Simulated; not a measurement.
An input:

Input:
```yaml
crystal:
  lattice:
    - [4.0805505458, 0.0, 0.0]
    - [-2.0402752729, 3.5338604341, 0.0]
    - [0.0, 0.0, 9.4105143337]
  atoms:
    - { symbol: Sr, position: [0.0, 0.0, 0.5] }
    - { symbol: Sr, position: [0.0, 0.0, 0.0] }
    - { symbol: Si, position: [0.6666666667, 0.3333333333, 0.75] }
    - { symbol: Si, position: [0.3333333333, 0.6666666667, 0.25] }
    - { symbol: Cu, position: [0.6666666667, 0.3333333333, 0.25] }
    - { symbol: Cu, position: [0.3333333333, 0.6666666667, 0.75] }
kpoints:
  mp_grid: { grid: [12, 12, 5] }
  band_path:
    path:
      - [[0.0, 0.0, 0.0], [0.5, 0.0, 0.0], [0.3333333333, 0.3333333333, 0.0], [0.0, 0.0, 0.0], [0.0, 0.0, 0.5], [0.5, 0.0, 0.5], [0.3333333333, 0.3333333333, 0.5], [0.0, 0.0, 0.5]]  # Γ-M-K-Γ-A-L-H-A
      - [[0.5, 0.0, 0.5], [0.5, 0.0, 0.0]]  # L-M
      - [[0.3333333333, 0.3333333333, 0.5], [0.3333333333, 0.3333333333, 0.0]]  # H-K
    npoints: 12
hamiltonian:
  xc: r2scan
  pseudopotentials: { kind: paw }
scf:
  n_extra_bands: 12
  convergence: { dr2_threshold: 0.0000000001 }
  occupations: { method: gaussian, width: 0.05 }
checkpoint: { write: metal.run }
output:
  forces: true
  stress: true
  eigenvalues: true
  cutoff_correction: 700 eV
  dos:
    e_range: [-15.0, 12.0]
    de: 0.05
    nscf_kmesh: { grid: [18, 18, 7] }
    projected: { site_lists: { cell: [Cu, Si, Sr] } }
```

Task: How many symmetry operations and irreducible k-points will the run report?

Result: 24 operations, 57 of 720 k-points.

Task: With a cutoff of 500 eV, how many plane waves at Γ?

Result: 3473.

It took roughly 2.6 core-minutes on shared server cores.

Space group P6_3/mmc. The first step of the workflow began from a Materials Project structure, measured or hypothetical; the Crystallography Open Database copy checked does not list it. With Si and Cu taken as one species the cell has the higher symmetry P6/mmm, so it may be an ordered model of a mixed-site phase. Its standing as an ambient phase is unchecked. The r²SCAN relaxation kept the symmetry of its start; its stability against distortions is not shown here. No spin polarisation was allowed.

Potentials: the later of the program's two PAW sets.

The program is a plane-wave DFT code.
